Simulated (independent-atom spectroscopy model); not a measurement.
Simulated: angle-resolved photoelectron peak ratio of a uniform film on a substrate, with effective attenuation lengths from TPP-2M inelastic mean free paths (nominal band gaps) corrected for elastic scattering by the single-scattering albedo, Dirac-Hartree-Slater cross sections, magic-angle geometry in the dipole approximation. Angles are from the surface normal. Film BaTiO₃ (5.89 g/cm³) on Al₂O₃ (3.95 g/cm³), photon energy 1486.7 eV, peaks Ba 3d5/2 (film) and Al 2s (substrate).

Attenuation lengths: 1.19 nm for the film peak in the film, 2.07 nm for the substrate peak in the film and 2.81 nm in the substrate.

Task: The model is R = R∞·[1 − exp(−d/(L_f cos θ))]/exp(−d/(L_s cos θ)), with L_f and L_s the lengths of the film and substrate peaks in the film, and R∞ = 4.635 the ratio of the two bulk signals. How thick is the film?

```
emission angle (°)  film/substrate ratio
                 0                  1.69
                10                  1.72
                20                  1.80
                30                  1.96
                40                  2.23
                45                  2.43
                50                  2.69
                55                  3.04
```

Result: d = 0.42 nm. At normal emission 1 − exp(−d/L_f) = 0.298 and exp(−d/L_s) = 0.816, which gives R ≈ 1.69.
